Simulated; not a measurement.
CsCl (rock salt, space group No. 225) under volume change, plane-wave PAW r²SCAN, scaled uniformly.

```json
[
 {"V (Å³/atom)": "39.121", "E − E(relaxed) (meV/atom)": "18.9", "P (GPa)": "1.72", "gap on the k-mesh (eV)": "5.71"},
 {"V (Å³/atom)": "40.410", "E − E(relaxed) (meV/atom)": "7.8", "P (GPa)": "1.04", "gap on the k-mesh (eV)": "5.64"},
 {"V (Å³/atom)": "41.700", "E − E(relaxed) (meV/atom)": "1.8", "P (GPa)": "0.47", "gap on the k-mesh (eV)": "5.56"},
 {"V (Å³/atom)": "42.990", "E − E(relaxed) (meV/atom)": "0.0", "P (GPa)": "0.00", "gap on the k-mesh (eV)": "5.49"},
 {"V (Å³/atom)": "44.279", "E − E(relaxed) (meV/atom)": "1.6", "P (GPa)": "-0.39", "gap on the k-mesh (eV)": "5.40"},
 {"V (Å³/atom)": "45.569", "E − E(relaxed) (meV/atom)": "6.1", "P (GPa)": "-0.71", "gap on the k-mesh (eV)": "5.33"},
 {"V (Å³/atom)": "46.859", "E − E(relaxed) (meV/atom)": "13.0", "P (GPa)": "-0.98", "gap on the k-mesh (eV)": "5.25"}
]
```

Question: What does a third-order Birch–Murnaghan fit give for V₀, B₀ and B′?

Answer: V₀ = 42.99 Å³/atom, B₀ = 14.3 GPa, B′ = 5.2.

Question: How does the gap respond to pressure near equilibrium?

Answer: dE_g/d ln V ≈ -2.6 eV, so dE_g/dP = −(dE_g/d ln V)/B₀ ≈ 180 meV/GPa (for the gap sampled on this mesh).

Space group Fm-3m (rock salt). The first step of the workflow began from a Materials Project structure, measured or hypothetical; the Crystallography Open Database files this formula in space group No. 225, but the cells were not matched. It is not the phase usual at ambient conditions (space group No. 221). The cell was relaxed with r²SCAN under the symmetry of its start; its stability against distortions is not shown here. Spin–orbit coupling is left out wherever it is not named.

Potentials: the earlier of the program's two PAW sets. The files were generated under PBE; for other functionals the program regenerates the frozen cores, and for LDA and PBEsol the local potential too.
